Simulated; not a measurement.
# NaAc

Computed with an electronic-structure code (plane waves, PAW, 600 eV cutoff): PBE, scalar-relativistic, no spin polarisation, 10×10×6 k-mesh, Gaussian smearing of 0.05 eV. The datasets are the program's generated set soft_2.

Space group P-6m2 (No. 187). a = 3.840 Å, b = 3.840 Å, c = 6.612 Å, α = 90.00°, β = 90.00°, γ = 120.00°
| atom | site | symmetry | x | y | z |
| --- | --- | --- | --- | --- | --- |
| Ac | 1d | -6m2 | 0.3333 | 0.6667 | 0.5000 |
| Na | 1a | -6m2 | 0.0000 | 0.0000 | 0.0000 |

The chain of runs began from a structure of the Materials Project database, expanded in volume; all values here are this work's own. Such entries can be computed or ordered models and not known phases.

The pressure at this geometry is 0.1 GPa.

Question: Which orbitals carry the states at the Fermi level, and how many states are there?

Answer: Within 0.1 eV of it: Ac 6d 81 % (shares among the projected shells; no valence p shell of Ac is among them). The Fermi level sits on a steep edge: the density of states is 1.3, 1.5 and 2.2 states/eV per cell at −0.1, 0 and +0.1 eV.

Density of states (tetrahedra, averaged over 0.3 eV; states/eV per cell of 2 atoms; energy in eV from the Fermi level; projections on Löwdin-orthogonalised atomic orbitals, summed over sites):

```csv
E,total,Ac 6d,Ac 7s,Na 3s,Ac 5f,Ac 6p
-4.00,0.00,0.00,0.00,0.00,0.00,0.00
-3.70,0.04,0.00,0.03,0.01,0.00,0.00
-3.40,0.18,0.00,0.12,0.05,0.00,0.00
-3.10,0.30,0.01,0.19,0.07,0.00,0.01
-2.80,0.34,0.02,0.21,0.09,0.00,0.01
-2.50,0.39,0.03,0.23,0.11,0.00,0.01
-2.20,0.46,0.06,0.24,0.13,0.01,0.01
-1.90,0.62,0.14,0.26,0.17,0.01,0.02
-1.60,1.60,0.77,0.37,0.39,0.02,0.03
-1.30,1.71,0.94,0.28,0.40,0.03,0.03
-1.00,2.27,1.54,0.22,0.38,0.06,0.04
-0.70,2.36,1.79,0.17,0.24,0.10,0.03
-0.40,1.90,1.52,0.13,0.10,0.10,0.03
-0.10,1.41,1.13,0.08,0.06,0.08,0.02
0.20,2.74,2.05,0.22,0.10,0.22,0.05
0.50,2.90,1.99,0.30,0.11,0.26,0.04
0.80,2.31,1.55,0.13,0.08,0.34,0.03
1.10,2.31,1.54,0.10,0.14,0.35,0.04
1.40,2.38,1.36,0.12,0.22,0.37,0.05
1.70,2.24,1.22,0.12,0.16,0.39,0.03
```

These numbers lack spin–orbit coupling.

Time and hardware: the PBE single point behind this (2 atoms in its input) took 18 s (wall time) on 2 threads (processor not recorded). The program was a development build.
